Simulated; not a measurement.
Monolayer V2NS2 (M2XT2 MXene (fcc sites)-type, P-3m1 in the vacuum cell, 5 atoms) under equal strain ε along x and y, atoms relaxed, PBE (plane waves, PAW). Strained cells keep size and symmetry, so buckling is not allowed; words on stability below refer to the unstrained layer.

```tsv
ε (%)	tension xx (N/m)
-4	-11.13
-2	-5.27
0	0.00
2	?
4	8.52
```

### Question
Fit the shown tensions and predict the withheld one.

### Answer
A parabola gives σ = -0.01 + 245.7ε + (-809)ε² N/m, whose slope estimates C11 + C12. At ε = 0.02 that is 4.58 N/m. The run itself gave 4.62 N/m.

The layer was typed in or built on a layer type; whether it exists free-standing was not checked. The cell was relaxed with PBE under the symmetry of its start; its stability against distortions is not shown here. The workflow began spin-polarised and lost its moments.

Potentials: the later of the program's two PAW sets.
